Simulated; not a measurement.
SiO$_{2}$:
```
SiO2
1.0
    5.02806     0.00000     0.00000
    0.00000     5.02806     0.00000
    0.00000     0.00000     7.00967
Si O
4 8
Direct
  0.70192   0.70192   0.50000
  0.79808   0.20192   0.75000
  0.29808   0.29808   0.00000
  0.20192   0.79808   0.25000
  0.89804   0.76042   0.32164
  0.73958   0.39804   0.57164
  0.10196   0.23958   0.82164
  0.26042   0.60196   0.07164
  0.39804   0.73958   0.42836
  0.23958   0.10196   0.17836
  0.60196   0.26042   0.92836
  0.76042   0.89804   0.67836
```

Relaxed with PBEsol. Special points in fractions of this cell's reciprocal vectors: Γ (0.000, 0.000, 0.000); X (0.000, 0.500, 0.000); M (0.500, 0.500, 0.000); Z (0.000, 0.000, 0.500); R (0.000, 0.500, 0.500); A (0.500, 0.500, 0.500).

Question: List the band energies nearest the valence-band maximum at these points for the unnamed program at the PBEsol level (PAW).

Answer: In eV from the valence-band maximum; about four levels below and three above (degenerate sets whole), none deeper than 8.9 eV; points with the same levels are listed once.

```json
[
 {"k": "Γ", "below": "-0.68 -0.29 -0.29 0.00", "above": "5.57 8.67 8.67"},
 {"k": "X", "below": "-0.64 -0.64 -0.48 -0.48", "above": "7.57 7.57 9.13 9.13"},
 {"k": "M", "below": "-0.59 -0.59 -0.55 -0.55", "above": "8.56 8.56 8.66 8.66"},
 {"k": "Z", "below": "-0.52 -0.52 -0.39 -0.39", "above": "6.80 6.80 9.27 9.27"},
 {"k": "R", "below": "-0.92 -0.92 -0.17 -0.17", "above": "7.83 7.83 8.84 8.84"},
 {"k": "A", "below": "-0.63 -0.63 -0.63 -0.63", "above": "9.07 9.07 9.07 9.07"}
]
```

Space group P4_12_12. Symmetry was held in the PBEsol relaxation.

Potentials: the earlier of the program's two PAW sets. The files were generated under PBE; for other functionals the program regenerates the frozen cores, and for LDA and PBEsol the local potential too.
